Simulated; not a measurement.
LaCuSeO: settings compared

The command:

```bash
dft run input.yaml --threads 1 --pin off --max-ram 2560MiB --backend cpu --events-out ev --progress --plain --runs-dir out
```

Input:

```yaml
crystal:
  lattice:
    - [4.251315, -0.014865, -0.206291]
    - [-0.014865, 4.203225, -0.048724]
    - [-0.446223, -0.105394, 8.551252]
  atoms:
    - { symbol: Cu, position: [0.227021, 0.789064, 0.500074] }
    - { symbol: Cu, position: [0.758626, 0.239369, 0.499368] }
    - { symbol: La, position: [0.233426, 0.255528, 0.147136] }
    - { symbol: La, position: [0.758704, 0.727269, 0.853516] }
    - { symbol: Se, position: [0.241195, 0.263808, 0.673852] }
    - { symbol: Se, position: [0.745152, 0.751609, 0.32498] }
    - { symbol: O, position: [0.247079, 0.758727, 0.010383] }
    - { symbol: O, position: [0.732258, 0.26768, 0.000755] }
kpoints:
  mp_grid: { grid: [4, 4, 2], shift: [0.5, 0.0, 0.0] }
magnetization:
  spin_polarized: true
scf:
  occupations: { method: fermi_dirac }
hamiltonian:
  pseudopotentials: { kind: paw }
  xc: pbe
  hubbard:
    projectors: all-electron-ortho-atomic
    sites: [{ species: Cu, l: d, u: 6.22, j: 0.68 }]
total_charge: -2
basis:
  ecutwfc: 420
output:
  forces: true
  stress: true
  eigenvalues: true
  write_density: true
  write_potential: true
  elf: true
  volumetric_format: npy
```

Origin of the cell: a strained cell with displaced atoms, so it need not be a known compound.

The smearing width isn't typed, so it takes its default of 0.1 eV.

Output of this run (shortened):

```
Cu: projections on atomic orbitals take those of the free atom [Ne] 3s2 3p6 3d10 4s1, of charge +0.00 (hamiltonian.pseudopotentials.projection_atoms); the dataset's partial waves leave at mos […]
La: projections on atomic orbitals take those of the free atom [Kr 4d10] 4f0 5s2 5p6 5d1 6s2, of charge +0.00 (hamiltonian.pseudopotentials.projection_atoms); the dataset's partial waves leav […]
Se: projections on atomic orbitals take those of the free atom [Ar] 3d10 4s2 4p4, of charge +0.00 (hamiltonian.pseudopotentials.projection_atoms); the dataset's partial waves leave at most 2. […]
O: projections on atomic orbitals take those of the free atom [He] 2s2 2p4, of charge +0.00 (hamiltonian.pseudopotentials.projection_atoms); the dataset's partial waves leave at most 1.9e-8 o […]
Pseudopotentials: kind: paw
Pseudopotential: Cu, paw, valence charge 19, recommended cutoff 420 eV (normal), Cu.paw
Pseudopotential: La, paw, valence charge 11, recommended cutoff 420 eV (normal), La.paw
Pseudopotential: Se, paw, valence charge 16, recommended cutoff 420 eV (normal), Se.paw
Pseudopotential: O, paw, valence charge 6, recommended cutoff 420 eV (normal), O.paw
Functional definition: PBE
  exchange = pbe_x(kappa = kappa, mu = beta*pi^2/3)
  correlation = pbe_c(beta = beta)
[… 14 lines left out …]
Initial density: superposition of atomic densities (chi_scale 0.1, normalization cell, long waves kept (reshape's long-wave potential 0.34 eV rms))
Functional: x = pbe(κ = 0.804, μ = 0.219515), c = pbe(β = 0.066725)
SCF iter   1: F=—  HF=-37844.214095 eV  Δρ=5.54e-1  dr2=2.99e3  dr2_m=0.00e0  M=0.000 μB ∫|m|=0.000 μB
SCF iter   2: F=—  HF=-37894.282215 eV  Δρ=2.07e-1  dr2=1.68e2  dr2_m=0.00e0  M=0.000 μB ∫|m|=0.000 μB  defer=17
SCF iter   3: F=—  HF=-37834.671071 eV  Δρ=1.27e-1  dr2=7.37e1  dr2_m=0.00e0  M=0.000 μB ∫|m|=0.000 μB  defer=28
SCF iter   4: F=—  HF=-37814.184884 eV  Δρ=5.30e-2  dr2=1.84e1  dr2_m=0.00e0  M=0.000 μB ∫|m|=0.000 μB  defer=35
SCF iter   5: F=—  HF=-37810.277121 eV  Δρ=4.29e-2  dr2=1.07e1  dr2_m=0.00e0  M=0.000 μB ∫|m|=0.000 μB  defer=57
[… 14 lines left out …]
SCF iter  20: F=—  HF=-37807.382264 eV  Δρ=2.77e-5  dr2=9.68e-6  dr2_m=0.00e0  M=0.000 μB ∫|m|=0.000 μB
SCF iter  21: F=—  HF=-37807.382263 eV  Δρ=1.69e-5  dr2=3.22e-6  dr2_m=0.00e0  M=0.000 μB ∫|m|=0.000 μB
SCF iter  22: F=—  HF=-37807.382263 eV  Δρ=6.85e-6  dr2=1.43e-6  dr2_m=0.00e0  M=0.000 μB ∫|m|=0.000 μB
SCF iter  23: F=—  HF=-37807.382263 eV  Δρ=1.32e-5  dr2=7.75e-7  dr2_m=0.00e0  M=0.000 μB ∫|m|=0.000 μB
SCF iter  24: F=-37807.382263 eV  HF=-37807.382263 eV  Δρ=3.91e-6  dr2=9.62e-8  dr2_m=0.00e0  M=0.000 μB ∫|m|=0.000 μB
SCF 1 converged in 24 iterations: F = -37807.382263 eV  dr2 = 9.62e-8
SCF converged after 24 iterations
Magnetization: 0.0000 μB (53.0000 up, 53.0000 down)
Absolute magnetization: 0.0000 μB (∫|ρ↑−ρ↓|)
Spin contamination: 0.0000 ħ² per cell (⟨S²⟩ above its minimum at these occupations)
Per-site moments (μB) at R_I (Å): [(0.0, 0.997429), (0.0, 0.996488), (0.0, 0.975436), (0.0, 0.965274), (0.0, 0.996488), (0.0, 0.997429), (0.0, 0.973562), (0.0, 0.965274)]
Free energy (F): -37807.382263 eV
Harris-Foulkes:  -37807.382263 eV  (|F-HF|=6.21e-8)
Internal energy: -37807.209676 eV  (E = F + TS)
E sigma→0 (E₀):  -37807.295969 eV
Entropy (-TS):   -0.172587 eV (-21.573 meV/atom)
Fermi energy:    13.111660 eV
--- Per-component energies (eV) ---
  E_band       = -1627.219967
  E_kinetic    = 1603.669894
  E_local      = -19110.200498  (includes V_loc(G=0)·N_el)
  E_nonlocal   = -84.419627
  E_hartree    = 8834.155363
  E_xc         = -831.334348
  E_vxc        = -933.876305  (∫ρ·V_xc dr)
  E_hubbard    = 0.545512  (on-site DFT+U / exact-exchange correction)
  E_vhub       = -53.756994  (the Hubbard potential's part of the band-sum identity)
  E_paw        = -18328.394698  (= ΣΔE_a)
  E_vpaw       = -716.911888  (= ΣTr[D̂ρ^β])
  E_aug_tail   = 0.004289  (compensation charges beyond the density's cutoff)
  E_ewald      = -9891.235563
  E_smearing   = -0.172587  (= −TS)
[… 11 lines left out …]
  atom   5  Se    -0.166150     0.127376     0.985728
  atom   6  Se     0.226806    -0.104557    -0.702962
  atom   7  O     -0.144900    -0.137380    -0.259003
  atom   8  O      0.166548    -0.367140    -0.014915
  max |Σ_I F_I| component: 1.42e-5 eV/Å
--- Stress (GPa, compression-positive) ---
       -7.307571       0.191675       2.227406
        0.191675      -6.790070       1.033043
        2.227409       1.033044      -4.149173
  P = ⅓ Tr σ = -6.0823 GPa (-60.823 kbar)
Occupation matrices written to <dir>
```

The same input was run again with these changes:

1. `hamiltonian.dispersion` default → d4; `scf.mixing.preconditioner` default → none; `scf.occupations.method` fermi_dirac → methfessel_paxton; `scf.occupations.width` default → 0.025
2. `hamiltonian.xc` pbe → rpbe; `scf.occupations.method` fermi_dirac → cold; `scf.occupations.width` default → 0.05; `kpoints.mp_grid.shift` [0.5, 0.0, 0.0] → [0.5, 0.5, 0.5]
3. `hamiltonian.xc` pbe → rpbe; `basis.ecutrho_ratio` default → 12; `magnetization` { spin_polarized: true } → { spin_polarized: true } (starts: random); typed moments: Cu1 -2, Cu2 -2, La3 -1, La4 -4, Se5 -2, Se6 0.5, O7 -0.5, O8 1
4. `scf.mixing` default → { algorithm: anderson, beta: 0.001, ndim: 1 }; `scf.max_iter` default → 100

```json
{"run": "base", "end": "converged", "SCF iterations": "24", "P (GPa)": "–", "max force component (eV/Å)": "0.986", "moment (μB)": "0.00", "ΔE(σ→0) (meV/atom)": "0"}
{"run": "1", "end": "converged", "SCF iterations": "30", "P (GPa)": "–", "max force component (eV/Å)": "1.029", "moment (μB)": "0.00", "ΔE(σ→0) (meV/atom)": "–"}
{"run": "2", "end": "converged", "SCF iterations": "28", "P (GPa)": "–", "max force component (eV/Å)": "1.361", "moment (μB)": "0.00", "ΔE(σ→0) (meV/atom)": "–"}
{"run": "3", "end": "converged", "SCF iterations": "25", "P (GPa)": "–", "max force component (eV/Å)": "1.081", "moment (μB)": "0.00", "ΔE(σ→0) (meV/atom)": "–"}
{"run": "4", "end": "cut by time", "SCF iterations": "56", "P (GPa)": "–", "max force component (eV/Å)": "–", "moment (μB)": "–", "ΔE(σ→0) (meV/atom)": "–"}
```

Energies are compared only where functional, datasets, charge and starting cell are the same.

Caveats of the base run: charged cell with a uniform background, whose pressure depends on convention; no moments, though an odd count or open d shells may carry them; no spin-orbit coupling, though heavy elements are present; spin is on but no moment was typed; the k mesh is coarse if the cell is a metal.

Run 2: forces of this functional can be a tenth off on datasets made under PBE.
Run 3: a starting moment was lost; forces of this functional can be a tenth off on datasets made under PBE.

The base run ran for 98 s on 1 thread of Arm Neoverse V1 (shared host), peak memory 0.66 GiB, from the program's own first density.
